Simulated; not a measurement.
BeO in space group P6_3mc (No. 186; Pearson symbol hP12) at seven volumes, plane-wave PAW LDA, shape and atoms relaxed at each. One row is withheld.

```json
[
 {"V (Å³/atom)": "6.048", "P (GPa)": "26.01", "gap on the k-mesh (eV)": "7.58"},
 {"V (Å³/atom)": "6.248", "P (GPa)": "16.06", "gap on the k-mesh (eV)": "7.51"},
 {"V (Å³/atom)": "6.447", "P (GPa)": "7.45", "gap on the k-mesh (eV)": "7.43"},
 {"V (Å³/atom)": "6.646", "P (GPa)": "-0.02", "gap on the k-mesh (eV)": "7.36"},
 {"V (Å³/atom)": "6.846", "P (GPa)": "-6.50", "gap on the k-mesh (eV)": "7.29"},
 {"V (Å³/atom)": "7.045", "P (GPa)": "-12.13", "gap on the k-mesh (eV)": "7.21"},
 {"V (Å³/atom)": "7.244", "P (GPa)": "?", "gap on the k-mesh (eV)": "?"}
]
```

Question: Fit the shown pressures and predict the withheld one.

Answer: P = (3/2)B₀(x^(7/2) − x^(5/2))[1 + (3/4)(B′ − 4)(x − 1)] with x = (V₀/V)^(2/3). Least squares on the six rows gives V₀ = 6.646 Å³/atom, B₀ = 232 GPa, B′ = 3.71. At V = 7.244, x = 0.9442 and P = -17.03 GPa. The run itself gave -17.03 GPa.

Question: Do the same for the gap.

Answer: A parabola in y = ln(V/V₀) gives E_g = 7.36 + (-2.5)y + (-1)y² eV; at y = 0.0862 that is 7.14 eV. The run gave 7.01 eV, so one smooth curve does not hold; the edges may move to other bands or points.

The cell is a constructed one: a structure type filled with these elements. Its sites differ from those of the usual phase in this space group: another stacking or structure type. The LDA relaxation kept the symmetry of its start; phonons on a q-mesh show no instability.

Potentials: the later of the program's two PAW sets.
